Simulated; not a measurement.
Input:

Input:
```yaml
crystal:
  lattice:
    - [0.0, 6.1358024677, 6.1358024677]
    - [6.1358024677, 0.0, 6.1358024677]
    - [6.1358024677, 6.1358024677, 0.0]
  atoms:
    - { symbol: Zr, position: [0.7115965163, 0.2884034837, 0.2884034837] }
    - { symbol: Zr, position: [0.2884034837, 0.7115965163, 0.7115965163] }
    - { symbol: Zr, position: [0.2884034837, 0.7115965163, 0.2884034837] }
    - { symbol: Zr, position: [0.7115965163, 0.2884034837, 0.7115965163] }
    - { symbol: Zr, position: [0.2884034837, 0.2884034837, 0.7115965163] }
    - { symbol: Zr, position: [0.7115965163, 0.7115965163, 0.2884034837] }
    - { symbol: Zn, position: [0.123847605, 0.123847605, 0.123847605] }
    - { symbol: Zn, position: [0.876152395, 0.876152395, 0.876152395] }
    - { symbol: Zn, position: [0.3715428151, 0.876152395, 0.876152395] }
    - { symbol: Zn, position: [0.6284571849, 0.123847605, 0.123847605] }
    - { symbol: Zn, position: [0.123847605, 0.123847605, 0.6284571849] }
    - { symbol: Zn, position: [0.876152395, 0.876152395, 0.3715428151] }
    - { symbol: Zn, position: [0.876152395, 0.3715428151, 0.876152395] }
    - { symbol: Zn, position: [0.123847605, 0.6284571849, 0.123847605] }
    - { symbol: Zn, position: [0.5, 0.0, 0.0] }
    - { symbol: Zn, position: [0.5, 0.0, 0.5] }
    - { symbol: Zn, position: [0.0, 0.5, 0.5] }
    - { symbol: Zn, position: [0.0, 0.5, 0.0] }
    - { symbol: Zn, position: [0.5, 0.5, 0.0] }
    - { symbol: Zn, position: [0.0, 0.0, 0.5] }
    - { symbol: Zn, position: [0.3341647016, 0.3341647016, 0.3341647016] }
    - { symbol: Zn, position: [0.6658352984, 0.6658352984, 0.6658352984] }
    - { symbol: Zn, position: [0.0024941047, 0.6658352984, 0.6658352984] }
    - { symbol: Zn, position: [0.9975058953, 0.3341647016, 0.3341647016] }
    - { symbol: Zn, position: [0.3341647016, 0.3341647016, 0.9975058953] }
    - { symbol: Zn, position: [0.6658352984, 0.6658352984, 0.0024941047] }
    - { symbol: Zn, position: [0.6658352984, 0.0024941047, 0.6658352984] }
    - { symbol: Zn, position: [0.3341647016, 0.9975058953, 0.3341647016] }
    - { symbol: Zn, position: [0.0, 0.0, 0.0] }
    - { symbol: Si, position: [0.5, 0.5, 0.5] }
kpoints:
  mp_grid: { grid: [6, 6, 6] }
hamiltonian:
  xc: r2scan
  pseudopotentials: { kind: paw }
scf:
  occupations: { method: gaussian, width: 0.05 }
relax:
  f_tol: 0.01
  max_steps: 60
  cell: { stress_tol: 0.015 }
output: { eigenvalues: true }
```

Output (shortened):

```
Pseudopotential: Zr, paw, valence charge 12
Pseudopotential: Zn, paw, valence charge 12
Pseudopotential: Si, paw, valence charge 4
Functional definition: r2SCAN
Crystal: 30 atoms, lattice volume = 462.002 Å³
Basis set: ecut = 500 eV, 11791 PW (Γ), exchange–correlation on 256×256×256 points (64 copies of the dense FFT grid, shifted against one another)
Bands: 212, of which v1, the nominal top of the filled ones, is band 176 counted from 1 (175 counted from 0)
Symmetry: 48 space group operations
Space group: Fm-3m (ITA 225), of the structure as read, at distance tolerance 7.7e-5 Å
k-points: 16 of 216
SCF 1 converged in 10 iterations: F = -102309.874820 eV  dr2 = 3.51e-8
relax step   1: F+E_penalty+E_count = -102309.87481980 eV  Δ(F+E_penalty+E_count) = +0.000e0 eV  max|allowed force component| = 1.404e-2 eV/Å  Δτ_max = 0.0000 Å  P = -0.003 GPa  Ω = 462.002 Å³  (10 SCF iters, dr2 threshold 1.00e-7 eV, accepted)
Crystal: 30 atoms, lattice volume = 462.191 Å³
the search or the solves at the SCF's close seem to have found levels that the self-consistency loop had missed (the run counts 1) …
SCF 2 converged in 8 iterations: F = -102309.875036 eV  dr2 = 8.45e-9
relax step   2: F+E_penalty+E_count = -102309.87503580 eV  Δ(F+E_penalty+E_count) = -2.160e-4 eV  max|allowed force component| = 1.546e-2 eV/Å  Δτ_max = 0.0028 Å  P = -0.036 GPa  Ω = 462.191 Å³  energy of the carried Pulay correction = -6.303e-5 eV  (8 SCF …
Crystal: 30 atoms, lattice volume = 462.028 Å³
SCF 3 converged in 6 iterations: F = -102309.875226 eV  dr2 = 3.81e-9
relax step   3: F+E_penalty+E_count = -102309.87522551 eV  Δ(F+E_penalty+E_count) = -1.897e-4 eV  max|allowed force component| = 2.308e-3 eV/Å  Δτ_max = 0.0012 Å  P = -0.003 GPa  Ω = 462.028 Å³  energy of the carried Pulay correction = -8.666e-6 eV  (6 SCF …
Crystal: 30 atoms, lattice volume = 462.028 Å³
SCF 4 converged in 5 iterations: F = -102309.875226 eV  dr2 = 6.33e-12
relax step   4: F+E_penalty+E_count = -102309.87522551 eV  Δ(F+E_penalty+E_count) = -1.892e-9 eV  max|allowed force component| = 2.296e-3 eV/Å  Δτ_max = 0.0000 Å  P = -0.003 GPa  Ω = 462.028 Å³  stress off target by 3.19e-3 GPa  SCF on the basis re-selected …
SCF converged after 5 iterations
Stability not checked: this state was not tested for a lower state beside it, because too few of the mixer's solves of this state at the end of the SCF gave a …
Free energy (F): -102309.875226 eV
Harris-Foulkes:  -102309.875226 eV  (|F-HF|=0.00e0)
Internal energy: -102309.867436 eV  (E = F + TS)
E sigma→0 (E₀):  -102309.871331 eV
Entropy (-TS):   -0.007789 eV (-0.260 meV/atom)
Fermi energy:    13.083447 eV
--- Per-component energies (eV) ---
  E_band       = 861.446221
  E_kinetic    = 5051.436605
  E_local      = -40072.874107  (includes V_loc(G=0)·N_el)
  E_nonlocal   = 14581.078994
  E_hartree    = 16733.899507
  E_xc         = -3872.134471
  E_vxc        = -2607.385079  (∫ρ·V_xc dr)
  E_paw        = -60769.481486  (= ΣΔE_a)
  E_vpaw       = -9711.214753  (= ΣTr[D̂ρ^β])
  E_aug_tail   = -0.001374  (compensation charges beyond the density's cutoff)
  E_vtau       = 152.606897  (kinetic-family band-sum trace: ∫τ·v_τ [+ j·A + Jᵃ·Aᵃ] dr)
  E_ewald      = -33956.525992
  E_core_change = -5.265114  (= ΣΔE_core)
  E_smearing   = -0.007789  (= −TS)
  E_closure    = 0.000000  (closes the sum)
  Σ components = -102309.875226   (vs F -102309.875226, Δ=0.00e0)
--- Forces (eV/Å), atoms counted from 1 ---
  atom   1  Zr    -0.00229625     0.00000000     0.00000000
  atom   2  Zr     0.00229625     0.00000000     0.00000000
  atom   3  Zr     0.00000000    -0.00229625     0.00000000
  atom   4  Zr     0.00000000     0.00229625     0.00000000
  atom   5  Zr     0.00000000     0.00000000    -0.00229625
  atom   6  Zr     0.00000000     0.00000000     0.00229625
  atom   7  Zn     0.00079564     0.00079564     0.00079564
  atom   8  Zn    -0.00079564    -0.00079564    -0.00079564
  atom   9  Zn    -0.00079564     0.00079564     0.00079564
  atom  10  Zn     0.00079564    -0.00079564    -0.00079564
  atom  11  Zn    -0.00079564    -0.00079564     0.00079564
  atom  12  Zn     0.00079564     0.00079564    -0.00079564
  atom  13  Zn     0.00079564    -0.00079564     0.00079564
  atom  14  Zn    -0.00079564     0.00079564    -0.00079564
  atom  15  Zn     0.00000000     0.00000000     0.00000000
  atom  16  Zn     0.00000000     0.00000000     0.00000000
  atom  17  Zn     0.00000000     0.00000000     0.00000000
  atom  18  Zn     0.00000000     0.00000000     0.00000000
  atom  19  Zn     0.00000000     0.00000000     0.00000000
  atom  20  Zn     0.00000000     0.00000000     0.00000000
  atom  21  Zn    -0.00090503    -0.00090503    -0.00090503
  atom  22  Zn     0.00090503     0.00090503     0.00090503
  atom  23  Zn     0.00090503    -0.00090503    -0.00090503
  atom  24  Zn    -0.00090503     0.00090503     0.00090503
  atom  25  Zn     0.00090503     0.00090503    -0.00090503
  atom  26  Zn    -0.00090503    -0.00090503     0.00090503
  atom  27  Zn    -0.00090503     0.00090503    -0.00090503
  atom  28  Zn     0.00090503    -0.00090503     0.00090503
  atom  29  Zn     0.00000000     0.00000000     0.00000000
  atom  30  Si     0.00000000     0.00000000     0.00000000
  max |Σ_I F_I| component: 2.35e-17 eV/Å
--- Stress (GPa, compression-positive) ---
       -0.003194       0.000000       0.000000
        0.000000      -0.003194       0.000000
        0.000000       0.000000      -0.003194
  P = ⅓ Tr σ = -0.0032 GPa (-0.032 kbar)
--- Band table (eV; the first three rows and the last of 16) ---
  k-point 0: bands = ["-37.8465", "-37.8363", "-37.8363", "-37.8363", "-37.8314", "-37.8314", "-15.3876", "-15.2974", "-15.2974", "-15.2974", "-15.2207", "-15.2207", "-15.2200", "-15.2200", "-15.2200", "-15.1636", "-15.1636", "-15.1636", "-15.1567", …
  k-point 1: bands = ["-37.8465", "-37.8363", "-37.8363", "-37.8363", "-37.8314", "-37.8314", "-15.3867", "-15.2978", "-15.2966", "-15.2966", "-15.2212", "-15.2212", "-15.2195", "-15.2193", "-15.2193", "-15.1641", "-15.1641", "-15.1634", "-15.1577", …
  k-point 2: bands = ["-37.8464", "-37.8364", "-37.8363", "-37.8363", "-37.8315", "-37.8315", "-15.3848", "-15.2986", "-15.2949", "-15.2949", "-15.2222", "-15.2222", "-15.2186", "-15.2178", "-15.2178", "-15.1652", "-15.1652", "-15.1629", "-15.1599", …
  k-point 15: bands = ["-37.8464", "-37.8363", "-37.8363", "-37.8363", "-37.8315", "-37.8314", "-15.3827", "-15.2957", "-15.2952", "-15.2946", "-15.2248", "-15.2215", "-15.2189", "-15.2163", "-15.2150", "-15.1652", "-15.1652", "-15.1648", "-15.1604", …
--- Relaxed structure (3 steps of the walk, 3 accepted, 1 SCFs on fresh bases) ---
  F+E_penalty+E_count = -102309.87522551 eV   max|allowed force component| = 2.296e-3 eV/Å   (the final SCF, on the basis selected at the relaxed cell)
  cell:  # Å, volume = 462.0282 Å³
    - [0.0, 6.135917307470118, 6.135917307470118]
    - [6.135917307470118, 0.0, 6.135917307470118]
    - [6.135917307470118, 6.135917307470118, 0.0]
  atoms:
    - { symbol: Zr, position: [0.7114628396629925, 0.28853716033700744, 0.2885371603370075] }
    - { symbol: Zr, position: [0.2885371603370076, 0.7114628396629924, 0.7114628396629925] }
    - { symbol: Zr, position: [0.28853716033700744, 0.7114628396629925, 0.2885371603370075] }
    - { symbol: Zr, position: [0.7114628396629924, 0.2885371603370076, 0.7114628396629925] }
    - { symbol: Zr, position: [0.28853716033700744, 0.28853716033700744, 0.7114628396629925] }
    - { symbol: Zr, position: [0.7114628396629924, 0.7114628396629924, 0.2885371603370076] }
    - { symbol: Zn, position: [0.12395558491693182, 0.12395558491693182, 0.12395558491693182] }
    - { symbol: Zn, position: [0.8760444150830681, 0.8760444150830681, 0.8760444150830681] }
    - { symbol: Zn, position: [0.37186675475079534, 0.8760444150830681, 0.8760444150830681] }
    - { symbol: Zn, position: [0.6281332452492044, 0.12395558491693182, 0.12395558491693182] }
    - { symbol: Zn, position: [0.12395558491693182, 0.12395558491693182, 0.6281332452492044] }
    - { symbol: Zn, position: [0.8760444150830681, 0.8760444150830681, 0.37186675475079534] }
    - { symbol: Zn, position: [0.8760444150830681, 0.37186675475079534, 0.8760444150830681] }
    - { symbol: Zn, position: [0.12395558491693182, 0.6281332452492044, 0.12395558491693182] }
    - { symbol: Zn, position: [0.5, 0.0, 0.0] }
    - { symbol: Zn, position: [0.5, 0.0, 0.5] }
    - { symbol: Zn, position: [0.0, 0.5, 0.5] }
    - { symbol: Zn, position: [0.0, 0.5, 0.0] }
    - { symbol: Zn, position: [0.5, 0.5, 0.0] }
    - { symbol: Zn, position: [0.0, 0.0, 0.5] }
    - { symbol: Zn, position: [0.33402997985887073, 0.33402997985887073, 0.33402997985887073] }
    - { symbol: Zn, position: [0.6659700201411292, 0.6659700201411292, 0.6659700201411292] }
    - { symbol: Zn, position: [0.0020899395766122986, 0.6659700201411292, 0.6659700201411292] }
    - { symbol: Zn, position: [0.9979100604233876, 0.33402997985887073, 0.33402997985887073] }
    - { symbol: Zn, position: [0.33402997985887073, 0.33402997985887073, 0.9979100604233876] }
    - { symbol: Zn, position: [0.6659700201411292, 0.6659700201411292, 0.0020899395766122986] }
    - { symbol: Zn, position: [0.6659700201411292, 0.0020899395766122986, 0.6659700201411292] }
    - { symbol: Zn, position: [0.33402997985887073, 0.9979100604233876, 0.33402997985887073] }
    - { symbol: Zn, position: [0.0, 0.0, 0.0] }
    - { symbol: Si, position: [0.5, 0.5, 0.5] }
```

Cost: roughly 16 core-minutes on shared cores.

The workflow started from a Materials Project entry (that database holds measured and hypothetical structures alike); the Crystallography Open Database copy checked does not list it. Its standing as an ambient phase is unchecked. The cell was relaxed with r²SCAN under the symmetry of its start; its stability against distortions is not shown here. No spin polarisation was allowed. Scalar-relativistic: spin–orbit coupling is off unless named, which matters more the heavier the elements.

Potentials: the later of the program's two PAW sets.

The program is a plane-wave DFT code.
